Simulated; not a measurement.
V2O5:
Space group P2₁/m (No. 11); a = 6.1696 Å, b = 3.5200 Å, c = 6.9664 Å, α = 90.00°, β = 90.01°, γ = 90.00°

```
atom  site  symmetry       x       y       z
----  ----  --------  ------  ------  ------
V       2e         m  0.2592  0.7500  0.2814
V       2e         m  0.1939  0.2500  0.9021
O       2e         m  0.2589  0.2500  0.1959
O       2e         m  0.0385  0.2500  0.6984
O       2e         m  0.5570  0.7500  0.1739
O       2e         m  0.8567  0.2500  0.0320
O       2e         m  0.6758  0.2500  0.5024
```

Relaxed with LDA.

Give the optical modes at the zone centre with their infrared activity from DFPT, LDA in a plane-wave PAW code.

Transverse frequencies, without the LO–TO term; a row sums one degenerate level.

```
ω (cm⁻¹)  degeneracy  IR ((D/Å)²/amu)     activity
--------  ----------  ---------------  -----------
97                 1             0.00  IR-inactive
105                1             0.00  IR-inactive
114                1             5.76           IR
158                1             0.00  IR-inactive
181                1             0.00  IR-inactive
195                1            21.50           IR
215                1            33.71           IR
217                1             0.00  IR-inactive
225                1            30.40           IR
232                1             0.00  IR-inactive
236                1             0.00  IR-inactive
247                1             4.87           IR
258                1            75.32           IR
269                1             0.00  IR-inactive
276                1             0.00  IR-inactive
278                1             0.00  IR-inactive
293                1            21.13           IR
306                1             8.06           IR
307                1             0.00  IR-inactive
327                1             7.29           IR
331                1             0.00  IR-inactive
350                1             3.06           IR
356                1             0.00  IR-inactive
434                1             0.00  IR-inactive
474                1           194.27           IR
478                1             0.00  IR-inactive
483                1             4.05           IR
507                1            12.57           IR
539                1             0.00  IR-inactive
571                1            29.01           IR
589                1             0.00  IR-inactive
628                1             5.52           IR
676                1             0.00  IR-inactive
742                1            95.44           IR
747                1             0.00  IR-inactive
949                1            51.19           IR
971                1             0.00  IR-inactive
1078               1            21.30           IR
1090               1             0.00  IR-inactive
```

How high does the top mode go among those that the LO–TO term moves?

1090 cm⁻¹ for q along x, 845 cm⁻¹ for q along y, 1109 cm⁻¹ for q along z.

Space group P2_1/m. The workflow started from a Materials Project entry (that database holds measured and hypothetical structures alike); the Crystallography Open Database copy checked does not list it. COD files the formula under space group No. 31, 59. Its standing as an ambient phase is unchecked. The LDA relaxation kept the symmetry of its start; phonons show weakly imaginary modes. The run is not spin-polarised. No Hubbard U is applied. A crystal of weakly bound layers computed without a dispersion correction: the cell and the soft elastic constants depend strongly on that.

Potentials: the earlier of the program's two PAW sets. The files were generated under PBE; for other functionals the program regenerates the frozen cores, and for LDA and PBEsol the local potential too.
